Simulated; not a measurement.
## Al started on a K site next to K started on a Ta site in cubic perovskite KTaO3, 40 atoms, charge 0

Level of theory: DFT, PBEsol, PAW, plane waves.

Command:

```sh
dft run in.yaml --threads 4 --pin off --max-ram 38950MiB --runs-dir r --events-out ev --progress --plain --backend cuda --devices 0, --max-vram 37GiB
```

The input less its lattice and atoms:

```yaml
crystal:
  symmetry: { detect: false }
kpoints:
  mp_grid: { grid: [1, 1, 1], shift: [0.25, 0.25, 0.25] }
hamiltonian:
  xc: pbesol
scf:
  occupations: { method: fermi_dirac, width: 0.01 }
relax:
  f_tol: 0.03
  max_steps: 80
  escape_saddle: false
  adjacent_minimum: "off"
output:
  forces: true
  eigenvalues: true
  populations: true
```

Start:

```
K Al Ta O
1.0
     7.97088    0.00000    0.00000
     0.00000    7.97088    0.00000
     0.00000    0.00000    7.97088
K Al Ta O
8 1 7 24
Direct
  0.00047 0.99530 0.99888
  0.99772 0.00160 0.50140
  0.99864 0.50004 0.99808
  0.00019 0.50301 0.50204
  0.49968 0.00376 0.00276
  0.50035 0.99771 0.50112
  0.49985 0.49816 0.00208
  0.24341 0.24834 0.25016
  0.49484 0.50135 0.50097
  0.24984 0.25350 0.75032
  0.24889 0.74767 0.24626
  0.25157 0.75104 0.74948
  0.75214 0.25058 0.25016
  0.75033 0.25090 0.75367
  0.75272 0.74489 0.24626
  0.75209 0.75201 0.75158
  0.25184 0.24638 0.99799
  0.24993 0.25132 0.49965
  0.25172 0.74866 0.00167
  0.24838 0.74952 0.49772
  0.75168 0.24771 0.00363
  0.74719 0.25130 0.50129
  0.75064 0.75091 0.99870
  0.75034 0.74599 0.49693
  0.00385 0.25221 0.25169
  0.00028 0.25000 0.74880
  0.99542 0.74947 0.25270
  0.00012 0.75226 0.74988
  0.49818 0.25250 0.24918
  0.50035 0.25378 0.74686
  0.50072 0.74782 0.25091
  0.50596 0.75335 0.75037
  0.24876 0.00261 0.25372
  0.24675 0.00035 0.75121
  0.24987 0.50211 0.24751
  0.25171 0.50608 0.74995
  0.74897 0.99655 0.25166
  0.75031 0.99635 0.75236
  0.75256 0.50053 0.24910
  0.75101 0.50362 0.74479
```

Steps:

| step | energy less the first (eV) | largest force component (eV/Å) |
| --- | --- | --- |
| start | 0.000 | 6.720 |
| 1 | -4.041 | 3.241 |
| 2 | -5.684 | 1.913 |
| 3 | -7.357 | 2.379 |
| 4 | -8.859 | 1.591 |
| 5 | -9.416 | 3.462 |
| 6 | -10.147 | 1.503 |
| 7 | -10.598 | 0.910 |
| 8 | -11.148 | 0.880 |
| 9 | -11.591 | 0.452 |
| 10 | -11.674 | 1.038 |
| 11 | -11.703 | 0.553 |
| 12 | -11.791 | 0.579 |
| 13 | -11.864 | 0.294 |
| 14 | -11.903 | 0.190 |
| 15 | -11.922 | 0.094 |
| 16 | -11.924 | 0.079 |
| 17 | -11.927 | 0.056 |
| 18 | -11.929 | 0.056 |
| 19 | -11.932 | 0.053 |
| 20 | -11.985 | 0.486 |
| 21 | -12.188 | 1.065 |
| 22 | -12.374 | 1.076 |
| 23 | -12.467 | 0.488 |
| 24 | -12.521 | 0.388 |
| 25 | -12.547 | 0.117 |
| 26 | -12.553 | 0.071 |
| 27 | -12.554 | 0.029 |

A structure on the way, about -11.90 eV from the start:

```xyz
40
Lattice="7.9709 0.0000 0.0000 0.0000 7.9709 0.0000 0.0000 0.0000 7.9709" Properties=species:S:1:pos:R:3 pbc="T T T"
K     7.9354    0.0640    7.9197
K     7.9091    7.9374    3.9626
K     0.0306    3.8707    0.0302
K     7.9238    3.9340    3.9291
K     3.9808    7.9463    7.8833
K     4.0840    7.9032    4.0907
K     3.9419    3.9398    7.9088
K     2.1261    1.7952    2.0253
Al    3.1916    4.1472    3.2004
Ta    2.0016    1.9541    5.9269
Ta    1.8017    6.0428    1.8157
Ta    1.9670    5.9325    5.8924
Ta    5.9660    1.9558    1.9902
Ta    5.9744    1.9630    5.9613
Ta    5.8605    5.9500    1.9676
Ta    5.9479    5.9265    5.9538
O     2.2088    1.8429    7.7156
O     2.5577    2.8231    4.2399
O     2.0011    6.2397    7.9141
O     2.2180    5.5067    4.0279
O     5.9060    1.9629    0.0304
O     6.0017    1.8789    4.0481
O     5.9384    5.9979    0.0223
O     5.9925    5.9601    3.9941
O     7.7613    1.8740    2.1550
O     0.0459    1.9704    5.8978
O     7.8778    6.1358    1.9868
O     0.0246    5.9953    5.9333
O     4.2989    2.9022    2.5303
O     4.0653    1.8907    5.9780
O     3.9627    5.5864    2.1586
O     4.0041    5.9687    6.0334
O     2.2034    7.6205    2.5708
O     1.9953    7.9574    5.6385
O     1.8915    4.1358    1.9391
O     1.8990    4.0209    6.2206
O     5.6296    7.9685    1.9845
O     6.0367    7.9350    6.0266
O     6.1826    4.0244    1.8848
O     6.0374    3.9593    6.0283
```

End:

```xyz
40
Lattice="7.9709 0.0000 0.0000 0.0000 7.9709 0.0000 0.0000 0.0000 7.9709" Properties=species:S:1:pos:R:3 pbc="T T T"
K     0.0589    0.1163    7.8599
K     7.9263    7.9113    4.0300
K     0.0670    3.7841    0.0242
K     7.9543    3.9006    3.9625
K     3.9488    7.9662    7.8003
K     3.9860    7.8816    4.0818
K     3.9254    3.9251    7.8726
K     2.5271    1.7702    1.9563
Al    3.1336    4.1991    3.2931
Ta    1.9996    1.9672    5.8787
Ta    1.7401    6.0134    1.8269
Ta    1.9487    5.9058    5.9348
Ta    6.1460    1.8537    2.0167
Ta    5.9484    1.9353    5.9384
Ta    5.8105    6.0425    1.9674
Ta    5.9419    5.9060    5.9399
O     2.0895    1.8948    7.6844
O     2.5949    2.7734    4.1795
O     1.9852    6.2661    7.9479
O     2.1288    5.5394    4.0233
O     5.9464    1.9848    0.0851
O     5.9920    1.7977    3.9976
O     5.8780    5.9220    0.0637
O     5.9840    6.0089    4.0049
O     7.9187    1.8802    2.0517
O     0.0329    1.9904    5.8246
O     7.7912    5.9094    1.9781
O     7.9692    5.9869    5.9810
O     4.5814    3.2734    2.4413
O     4.0902    1.8857    6.0170
O     3.9346    5.7077    2.2228
O     3.9967    5.9692    6.0180
O     1.9691    7.6494    2.5406
O     1.9919    7.9664    5.6588
O     1.9879    4.1088    1.9172
O     1.9178    4.0649    6.2522
O     5.6366    7.9542    1.9591
O     6.0327    7.9218    6.0781
O     5.8497    3.9342    2.1142
O     6.0209    3.9518    5.9916
```

The calculation finished and met its thresholds.

Time: 35 s of wall time on one NVIDIA H100 with 4 processor threads, on a host shared with other runs; peak host memory 1.3 GiB.

Question: How much energy did the relaxation gain, and which atom moved most?

Answer: 12.55 eV in 27 steps, from a start with small random displacements (the gain also holds any tilting of the ideal host); atom 29 (O) moved 1.47 Å, the median atom 0.19 Å (drift of the whole cell removed).

The run had no spin, and a state with a moment may lie lower. The one k point has no symmetry partners, which can distort the end along one axis.
